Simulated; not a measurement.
SnGe in space group Pmma (No. 51; Ge on 2e, Sn on 2f), plane-wave PAW PBEsol, all energies at zero smearing, with the estimated change up to a 700 eV cutoff added, with one set of potentials and settings (totals compare only within such a set). Cell of 4 atoms (2 Ge, 2 Sn): -20406.408 eV.

```json
[
 {"element": "Ge", "reference phase": "Fd-3m, 2 atoms in the cell", "E (eV/atom)": "-4253.5039"},
 {"element": "Sn", "reference phase": "I4_1/amd, 2 atoms in the cell", "E (eV/atom)": "-5949.8528"}
]
```

Formation energy per atom, worked out: (-20406.408 − 2×(-4253.5039) − 2×(-5949.8528))/4 = 0.076 eV/atom (7 kJ per mol of atoms), at 0 K, without zero-point energy or fitted corrections.

The start of the workflow was typed in or built on a structure type; neither database checked (COD, Materials Project) lists it. Its standing as an ambient phase is unchecked. The cell was relaxed with PBEsol under the symmetry of its start; its stability against distortions is not shown here. The references are the lowest solids computed at this level, not always the standard phases. Scalar-relativistic: spin–orbit coupling is off unless named, which matters more the heavier the elements.

Potentials: the earlier of the program's two PAW sets. The files were generated under PBE; for other functionals the program regenerates the frozen cores, and for LDA and PBEsol the local potential too.
